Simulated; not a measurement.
A starting guess for Hf3N4:

```
CELL_PARAMETERS angstrom
     -3.35000     3.35000     3.35000
      3.35000    -3.35000     3.35000
      3.35000     3.35000    -3.35000
ATOMIC_POSITIONS crystal
  Hf 0.25000 0.62500 0.37500
  Hf 0.75000 0.87500 0.12500
  Hf 0.37500 0.25000 0.62500
  Hf 0.12500 0.75000 0.87500
  Hf 0.62500 0.37500 0.25000
  Hf 0.87500 0.12500 0.75000
  N  0.16600 0.16600 0.16600
  N  0.50000 0.00000 0.33400
  N  0.00000 0.33400 0.50000
  N  0.33400 0.50000 0.00000
  N  0.66600 0.66600 0.66600
  N  0.50000 0.00000 0.83400
  N  0.83400 0.50000 0.00000
  N  0.00000 0.83400 0.50000
```

### Question
What pressure and largest force component does plane-wave PAW LDA find here?

### Answer
-16.0 GPa and 0.63 eV/Å.

### Question
Cell and atoms are relaxed under the start's symmetry. What changes?

### Answer
The volume shrinks by 4.6 % and the energy changes by -73 meV/atom; space group I-43d. Structure at the end of this first relaxation, on a coarse k-mesh:
```
CELL_PARAMETERS angstrom
     -3.29828     3.29828     3.29828
      3.29828    -3.29828     3.29828
      3.29828     3.29828    -3.29828
ATOMIC_POSITIONS crystal
  Hf 0.25000 0.62500 0.37500
  Hf 0.75000 0.87500 0.12500
  Hf 0.37500 0.25000 0.62500
  Hf 0.12500 0.75000 0.87500
  Hf 0.62500 0.37500 0.25000
  Hf 0.87500 0.12500 0.75000
  N  0.14127 0.14127 0.14127
  N  0.50000 0.00000 0.35873
  N  0.00000 0.35873 0.50000
  N  0.35873 0.50000 0.00000
  N  0.64127 0.64127 0.64127
  N  0.50000 0.00000 0.85873
  N  0.85873 0.50000 0.00000
  N  0.00000 0.85873 0.50000
```

The cell was relaxed with LDA under the symmetry of its start. The run is not spin-polarised. Spin–orbit coupling is left out wherever it is not named.

Potentials: the later of the program's two PAW sets.
